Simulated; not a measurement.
Input file for the unnamed code:

Unnamed-code input:
```yaml
crystal:
  lattice:
    - [1.5800555608, -2.2361983536, 0.0]
    - [1.5800555608, 2.2361983536, 0.0]
    - [0.0, 0.0, 4.4646570767]
  atoms:
    - { symbol: Mo, position: [0.0, 0.0, 0.0] }
    - { symbol: W, position: [0.5, 0.5, 0.5] }
kpoints:
  mp_grid: { grid: [16, 16, 9] }
  band_path:
    path:
      - [[0.0, 0.0, 0.0], [-0.5, 0.5, 0.0], [-0.3748142235, 0.6251857765, 0.0]]  # Γ-Y-C_0
      - [[0.3748142235, 0.3748142235, 0.0], [0.0, 0.0, 0.0], [0.0, 0.0, 0.5], [0.3748142235, 0.3748142235, 0.5]]  # Σ_0-Γ-Z-A_0
      - [[-0.3748142235, 0.6251857765, 0.5], [-0.5, 0.5, 0.5], [-0.5, 0.5, 0.0]]  # E_0-T-Y
      - [[0.0, 0.0, 0.0], [0.0, 0.5, 0.0], [0.0, 0.5, 0.5], [0.0, 0.0, 0.5], [-0.5, 0.5, 0.5]]  # Γ-S-R-Z-T
    npoints: 10
hamiltonian:
  xc: r2scan
  pseudopotentials: { kind: paw }
scf:
  n_extra_bands: 8
  convergence: { dr2_threshold: 0.0000000001 }
  occupations: { method: gaussian, width: 0.1 }
checkpoint: { write: metal.run }
output:
  forces: true
  stress: true
  eigenvalues: true
  cutoff_correction: 700 eV
  dos:
    e_range: [-15.0, 12.0]
    de: 0.05
    nscf_kmesh: { grid: [24, 24, 14] }
    projected: { site_lists: { cell: [Mo, W] } }
```

Output (shortened):

```
Pseudopotentials: kind: paw
Pseudopotential: Mo, paw, valence charge 14
Pseudopotential: W, paw, valence charge 14
Functional definition: r2SCAN
Crystal: 2 atoms, lattice volume = 31.550 Å³
Basis set: ecut = 500 eV, 773 PW (Γ), exchange–correlation on 80×80×144 points (64 copies of the dense FFT grid, shifted against one another)
Bands: 22, of which v1, the nominal top of the filled ones, is band 14 counted from 1 (13 counted from 0)
Symmetry: 8 space group operations
Space group: Cmmm (ITA 65), of the structure as read, at distance tolerance 3.2e-5 Å
k-points: 365 of 2304
PAW frozen core: Mo, regenerated for the run's functional
PAW frozen core: W, regenerated for the run's functional
Initial wavefunctions: pseudopotential atomic-orbital guess
Eigensolver: davidson
Functional: x = r2scan, c = r2scan; τ floored in thin density (d = 2e-4 eV/Å³)
SCF iter   1: F=—  HF=-15364.900105 eV  |F-HF|=—  |Δ(HF+E_count)|=         —  Δρ=1.42e-2  dr2=1.45e-1  dr2_τ=8.82e-2  ethr=1.77e-3  ⟨swp⟩=5.0  Hψ=39732  notcnv=0  defer=41
all-band conjugate gradients solve this SCF's bands
preconditioner: auto → none
SCF iter   2: F=—  HF=-15364.901312 eV  |F-HF|=—  |Δ(HF+E_count)|=   1.21e-3  Δρ=4.39e-3  dr2=2.74e-3  dr2_τ=6.01e-3  ethr=5.17e-4  ⟨swp⟩=1.7  Hψ=11500  notcnv=0  defer=803
SCF iter   3: F=—  HF=-15364.902549 eV  |F-HF|=—  |Δ(HF+E_count)|=   1.24e-3  Δρ=2.38e-3  dr2=6.77e-4  dr2_τ=1.38e-4  ethr=9.78e-6  ⟨swp⟩=2.3  Hψ=9486  notcnv=0  defer=803
SCF iter   4: F=—  HF=-15364.902832 eV  |F-HF|=—  |Δ(HF+E_count)|=   2.83e-4  Δρ=8.09e-4  dr2=7.82e-5  dr2_τ=9.07e-6  ethr=2.42e-6  ⟨swp⟩=1.9  Hψ=8891  notcnv=0  defer=803
SCF iter   5: F=—  HF=-15364.902858 eV  |F-HF|=—  |Δ(HF+E_count)|=   2.63e-5  Δρ=1.47e-4  dr2=2.51e-6  dr2_τ=4.29e-7  ethr=2.79e-7  ⟨swp⟩=2.2  Hψ=11451  notcnv=0  defer=803
SCF iter   6: F=—  HF=-15364.902859 eV  |F-HF|=—  |Δ(HF+E_count)|=   9.25e-7  Δρ=2.97e-5  dr2=5.79e-7  dr2_τ=2.13e-8  ethr=8.95e-9  ⟨swp⟩=2.3  Hψ=11591  notcnv=0  defer=803
SCF iter   7: F=—  HF=-15364.902859 eV  |F-HF|=—  |Δ(HF+E_count)|=   1.84e-8  Δρ=5.63e-6  dr2=4.87e-9  dr2_τ=6.00e-10  ethr=2.07e-9  ⟨swp⟩=1.0  Hψ=7144  notcnv=0  defer=803
SCF iter   8: F=—  HF=-15364.902859 eV  |F-HF|=—  |Δ(HF+E_count)|=   3.61e-9  Δρ=9.56e-7  dr2=4.11e-10  dr2_τ=3.78e-11  ethr=1.74e-11  ⟨swp⟩=2.2  Hψ=11397  notcnv=0  defer=803
SCF iter   9: F=-15364.902859 eV  HF=-15364.902859 eV  |F-HF|=1.64e-11  |Δ(HF+E_count)|=  1.82e-12  Δρ=2.01e-7  dr2=1.68e-11  dr2_τ=5.22e-13  ethr=1.00e-12  ⟨swp⟩=9.4  Hψ=32148  notcnv=0
SCF 1 converged in 9 iterations: F = -15364.902859 eV  dr2 = 1.68e-11
NSCF: frozen V_eff on 114 k-points
NSCF: frozen V_eff on 1256 k-points
SCF converged after 9 iterations
Free energy (F): -15364.902859 eV
Harris-Foulkes:  -15364.902859 eV  (|F-HF|=1.64e-11)
Internal energy: -15364.897850 eV  (E = F + TS)
E sigma→0 (E₀):  -15364.900355 eV
Entropy (-TS):   -0.005009 eV (-2.504 meV/atom)
Estimated correction to a cutoff of 700 eV: -0.006592 eV
Fermi energy:    21.708054 eV
--- Per-component energies (eV) ---
  E_band       = -164.918208
  E_kinetic    = 890.409166
  E_local      = -1383.419818  (includes V_loc(G=0)·N_el)
  E_nonlocal   = 143.146592
  E_hartree    = 474.158538
  E_xc         = -427.665776
  E_vxc        = -516.325896  (∫ρ·V_xc dr)
  E_paw        = -11810.213199  (= ΣΔE_a)
  E_vpaw       = -277.437020  (= ΣTr[D̂ρ^β])
  E_aug_tail   = -0.000044  (compensation charges beyond the density's cutoff)
  E_vtau       = 30.391748  (kinetic-family band-sum trace: ∫τ·v_τ [+ j·A + Jᵃ·Aᵃ] dr)
  E_ewald      = -3250.504155
  E_core_change = -0.809152  (= ΣΔE_core)
  E_smearing   = -0.005009  (= −TS)
  E_closure    =  0.000000  (closes the sum)
  Σ components = -15364.902859   (vs F -15364.902859, Δ=0.00e0)
  [band-id]    e_kinetic+e_local+e_nonlocal+2·e_hartree+e_vxc+e_vpaw+e_augmentation_tail+e_vtau = -164.918197   (vs E_band -164.918208, Δ=1.18e-5)
--- Forces (eV/Å), atoms counted from 1 ---
  atom   1  Mo     0.00000000     0.00000000     0.00000000
  atom   2  W      0.00000000     0.00000000     0.00000000
  max |Σ_I F_I| component: 0.0 eV/Å
--- Stress (GPa, compression-positive) ---
       -0.000256       0.000000       0.000000
        0.000000       0.001809       0.000000
        0.000000       0.000000      -0.001470
  P = ⅓ Tr σ = 0.0000 GPa (0.000 kbar)
  The stress holds the Pulay correction. Without it, at fixed plane waves, as pw.x and ABINIT print it: P = -0.0820 GPa
  The stress includes an estimate of the error left by incomplete SCF convergence (largest component -0.0001 GPa).
--- Band table (eV; the first three rows and the last of 365) ---
  k-point 0: bands = ["-54.2320", "-41.4189", "-18.0515", "-17.4450", "-17.1938", "-14.6216", "-14.2532", "-14.0578", "12.6510", "15.8100", "18.0648", "20.3269", "20.3483", "20.3706", "22.7714", "23.5709", "23.7335", "24.2209", "24.9095", "27.3295", "33.7049", "33.9057"]
  k-point 1: bands = ["-54.2319", "-41.4192", "-18.0363", "-17.4435", "-17.1938", "-14.6434", "-14.2557", "-14.0578", "12.7916", "15.8557", "18.1208", "20.2815", "20.3312", "20.4678", "22.3264", "23.5394", "23.7266", "24.1607", "24.8614", "26.9630", "34.1188", "34.1218"]
  k-point 2: bands = ["-54.2318", "-41.4200", "-17.9971", "-17.4398", "-17.1937", "-14.6991", "-14.2622", "-14.0578", "13.1879", "15.9626", "18.2854", "20.0349", "20.2563", "20.8841", "21.4214", "23.3077", "23.7105", "24.0085", "24.7424", "26.0368", "34.7305", "35.2034"]
  k-point 364: bands = ["-54.1006", "-41.1834", "-18.3703", "-17.9163", "-17.7057", "-15.2801", "-14.7741", "-14.5709", "16.7688", "17.0684", "17.6578", "18.5852", "20.3255", "21.5888", "21.8392", "22.2892", "26.1076", "27.5827", "28.7199", "30.0115", "32.4357", "32.7967"]
  band table: 22 of 22 bands, residual norms ≤ 1.0e-3 eV
```

Cost: around 70 core-seconds (rough) on shared cores.

The workflow started from a Materials Project entry (that database holds measured and hypothetical structures alike); the Crystallography Open Database copy checked does not list it. With Mo and W taken as one species the cell has the higher symmetry Im-3m, so it may be an ordered model of a mixed-site phase. Its standing as an ambient phase is unchecked. The cell was relaxed with r²SCAN under the symmetry of its start; its stability against distortions is not shown here. No spin polarisation was allowed. Axis ratios of metals converge slowly with the k-mesh, so a and c are less sure than the volume. Scalar-relativistic: spin–orbit coupling is off unless named, which matters more the heavier the elements.

Potentials: the later of the program's two PAW sets.

The unnamed code is a plane-wave DFT program.
